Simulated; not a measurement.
The relaxed structure here is a generated cell of Si2Mo: the first start was made by placing the elements on the sites of a structure type, and the end was not matched to a known phase here, so it may be hypothetical. Known forms of Si2Mo include space group No. 139.

The end point of a relaxation of Si₂Mo. Space group Cmcm (No. 63), AFLOW prototype A2B_oC12_63_2c_c (C49, as in ZrSi2). All values below come from r2SCAN (plane waves to 500 eV, PAW, scalar-relativistic).

```cif
data_Mo4Si8
_chemical_formula_sum 'Si8 Mo4'
_space_group_name_H-M_alt 'Cmcm'
_space_group_IT_number 63
_space_group_name_Hall '-C 2c 2'
_cell_length_a 3.44265
_cell_length_b 15.01184
_cell_length_c 3.39041
_cell_angle_alpha 90.000
_cell_angle_beta 90.000
_cell_angle_gamma 90.000
loop_
_atom_site_label
_atom_site_type_symbol
_atom_site_symmetry_multiplicity
_atom_site_Wyckoff_symbol
_atom_site_fract_x
_atom_site_fract_y
_atom_site_fract_z
_atom_site_occupancy
Si1 Si 4 c 0.00000 0.05939 0.25000 1
Si2 Si 4 c 0.00000 0.24865 0.75000 1
Mo1 Mo 4 c 0.00000 0.37444 0.25000 1
```
(The calculation used a cell of 6 atoms; values per cell refer to that cell.)

- Volume per atom = 14.60 Å³
- Band gap = zero (metallic)
- Density of states at the Fermi level = about 0.35 states/eV/atom (0.05 eV Fermi–Dirac broadening, 14×14×14 k-mesh)
- Shortest distances = Si–Si 2.42 Å; Mo–Si 2.53 Å; Mo–Mo 3.39 Å
- k-mesh = 14×14×14

Band energies at high-symmetry points (eV from the Fermi level; labels of this space group; no spin-orbit coupling), from −5 eV up to 2.5 eV:

```tsv
point	energies
Γ	-4.92 -4.62 -4.42 -4.26 -3.89 -3.10 -2.58 -1.53 -1.50 -1.26 -0.34 -0.27 0.71 1.26 1.79
Y	-4.59 -4.54 -4.13 -3.93 -2.71 -2.49 -1.47 -1.39 -0.42 -0.23 -0.17 0.85 0.89 1.73 2.31
C0	-3.86 -3.31 -3.11 -2.96 -2.85 -1.97 -1.79 -0.49 1.10 1.15 1.17 1.62
Σ0	-3.86 -3.31 -3.11 -2.96 -2.85 -1.97 -1.79 -0.49 1.10 1.15 1.17 1.62
Z	-3.31 -3.31 -3.08 -3.08 -2.27 -2.27 -1.85 -1.85 1.40 1.40 1.73 1.73
A0	-4.88 -4.88 -4.32 -4.32 -3.22 -3.22 -0.07 -0.07 0.97 0.97 1.32 1.32
E0	-4.88 -4.88 -4.32 -4.32 -3.22 -3.22 -0.07 -0.07 0.97 0.97 1.32 1.32
T	-3.79 -3.79 -3.12 -3.12 -2.28 -2.28 -2.26 -2.26 1.37 1.37
```

No spin polarisation in the result.

The run could not lose the symmetry of its start, so the end can be a saddle point.
